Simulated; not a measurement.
EuAg₃ in the AuCu3-type structure

Computed with an electronic-structure code (plane waves, PAW, 420 eV cutoff): PBE, scalar-relativistic, collinear spin, 8×8×8 k-mesh, Gaussian smearing of 0.05 eV; PAW files: the program's generated set soft_2.

```
Eu Ag
1.0
     4.51353    0.00000    0.00000
     0.00000    4.51353    0.00000
     0.00000    0.00000    4.51353
Eu Ag
1 3
Direct
  0.00000 0.00000 0.00000
  0.00000 0.50000 0.50000
  0.50000 0.50000 0.00000
  0.50000 0.00000 0.50000
```

The start was a prototype's sites filled with these elements, not a measured cell.

The geometry is fixed. Moments are started on Eu in several ways. q is the propagation vector of an order in a doubled cell, in units of this cell's reciprocal vectors; doubled cells take an equivalent mesh or are counted from a ferromagnetic run in the same cell, unless said otherwise. Energies count from the first row, the state in which the cell was relaxed.

The starts:
- ferromagnetic
- no spin polarisation
- antiparallel, q = (0, 0, 1/2)
- antiparallel, q = (0, 1/2, 1/2)
- antiparallel, q = (1/2, 1/2, 1/2)

(1) Which start ends lowest?

Answer:

(1) Lowest: antiparallel, q = (0, 1/2, 1/2), though «antiparallel, q = (0, 0, 1/2)» lies within 1.2 meV/atom, too near to part.

| start | largest typed moment (μB) | ΔE (meV/atom) | gap on the mesh (eV) | P (GPa) | final spin moments (μB) |
| --- | --- | --- | --- | --- | --- |
| ferromagnetic | 7.43* | 0.0 | metal | 0.0 | Eu 6.77 |
| no spin polarisation | 0.00 | 1796.5 | metal | -1.8 | none |
| antiparallel, q = (0, 0, 1/2) | 7.00 | -0.6 | metal | 0.0 | Eu 6.77, -6.77 |
| antiparallel, q = (0, 1/2, 1/2) | 7.00 | -1.7 | metal | 0.0 | Eu 6.77, -6.77 |
| antiparallel, q = (1/2, 1/2, 1/2) | 7.00 | -0.2 | metal | 0.1 | Eu 6.76, -6.76 |

A star marks runs that didn't start from the typed moments alone: the program put its own moment for the open shell in their place.

The program marks the state without spin polarisation as possibly unstable.

The row without spin polarisation prices the pairing of the open shell's electrons, not a magnetic ordering energy.

Only orders that fit these small cells were tried, so the real crystal's order may be another.

Without a U the 4f levels of Eu lie too near the Fermi level, so their share of the states there, and what hangs on it, is overstated. These numbers lack spin–orbit coupling. Site moments are of spin, integrated over atomic spheres.

The open shells may stand above their lowest state.

Run times: 7 of the runs behind this (inputs of 4 to 8 atoms) took 14 to 64 s of wall time each (median 27 s), on 2 threads of Arm Neoverse V2. Launch command: `dft run input.yaml --threads 2 --pin off --max-ram 2662MiB --backend cpu --events-out ev --progress --plain --runs-dir out`. The hosts were shared, and the program was a development build.
